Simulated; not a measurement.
**Relaxing SiNiGe**

Theory: DFT PBEsol, scalar-relativistic, plane waves, PAW. (420 eV cutoff, 6×6×6 k-mesh, Gaussian smearing of 0.10 eV, no spin polarisation)

What was changed: 4 of 8 Si sites taken by Ge, cell and atoms relaxed.

Command:

```bash
dft run input.yaml --threads 2 --pin off --max-ram 5120MiB --backend cpu --events-out ev --progress --plain --runs-dir out
```

Input:

```yaml
crystal:
  lattice:
    - [5.5301397087, 0.0, 0.0]
    - [0.0, -5.5301397087, 0.0]
    - [0.0, 0.0, -5.5301397087]
  atoms:
    - { symbol: Ge, position: [0.25, 0.25, 0.25] }
    - { symbol: Ge, position: [0.75, 0.75, 0.25] }
    - { symbol: Si, position: [0.75, 0.25, 0.75] }
    - { symbol: Si, position: [0.25, 0.75, 0.75] }
    - { symbol: Ge, position: [0.75, 0.75, 0.75] }
    - { symbol: Ge, position: [0.25, 0.25, 0.75] }
    - { symbol: Si, position: [0.25, 0.75, 0.25] }
    - { symbol: Si, position: [0.75, 0.25, 0.25] }
    - { symbol: Ni, position: [0.0, 1.0, 1.0] }
    - { symbol: Ni, position: [0.5, 0.5, 1.0] }
    - { symbol: Ni, position: [0.5, 1.0, 0.5] }
    - { symbol: Ni, position: [0.0, 0.5, 0.5] }
basis:
  ecutwfc: 420
kpoints:
  mp_grid: { grid: [6, 6, 6] }
hamiltonian:
  xc: pbesol
scf:
  occupations: { method: gaussian, width: 0.1 }
output:
  forces: true
  stress: true
  eigenvalues: true
  write_density: true
  write_potential: true
  elf: true
  volumetric_format: npy
relax:
  adjacent_minimum: "off"
  f_tol: 0.015
  max_steps: 60
  cell: { stress_tol: 0.15 }
```

F is the free energy. Steps run on the plane waves of an earlier cell, but the last one, and at times one on the way, on a freshly chosen basis, so a repeated geometry can differ a little in energy.

Steps:

```json
{"step": "1", "F − F(1) (eV)": "0.0000", "largest force component (eV/Å)": "0.000", "V (Å³/atom)": "14.094", "P (GPa)": "0.45"}
{"step": "2", "F − F(1) (eV)": "-0.0007", "largest force component (eV/Å)": "0.000", "V (Å³/atom)": "14.123", "P (GPa)": "0.16"}
{"step": "3", "F − F(1) (eV)": "-0.0007", "largest force component (eV/Å)": "0.000", "V (Å³/atom)": "14.139", "P (GPa)": "-0.01"}
{"step": "4", "F − F(1) (eV)": "-0.0009", "largest force component (eV/Å)": "0.000", "V (Å³/atom)": "14.139", "P (GPa)": "-0.01"}
```

Relaxed structure:

```
CELL_PARAMETERS angstrom
5.53967 0.00000 0.00000
0.00000 -5.53967 0.00000
0.00000 0.00000 -5.52886
ATOMIC_POSITIONS crystal
Ge 0.25000 0.25000 0.25000
Ge 0.75000 0.75000 0.25000
Si 0.75000 0.25000 0.75000
Si 0.25000 0.75000 0.75000
Ge 0.75000 0.75000 0.75000
Ge 0.25000 0.25000 0.75000
Si 0.25000 0.75000 0.25000
Si 0.75000 0.25000 0.25000
Ni 0.00000 0.00000 0.00000
Ni 0.50000 0.50000 0.00000
Ni 0.50000 0.00000 0.50000
Ni 0.00000 0.50000 0.50000
```

The structure is tetragonal, space group P4_2/mmc (No. 131). Conventional cell: a = 3.917 Å, b = 3.917 Å, c = 5.529 Å, α = 90.00°, β = 90.00°, γ = 90.00°. Ge (site symmetry -4m2) is surrounded by 4 Ni at 2.40 Å. Si (site symmetry -4m2) is surrounded by 4 Ni at 2.40 Å. Around Ni (site symmetry mmm) lie 4 Ge at 2.40 Å and 4 Si at 2.40 Å.

The run converged. The run took 73 s on 2 threads of Intel(R) Xeon(R) Platinum 8488C (Sapphire Rapids), with other jobs on the host, peak memory 0.85 GiB.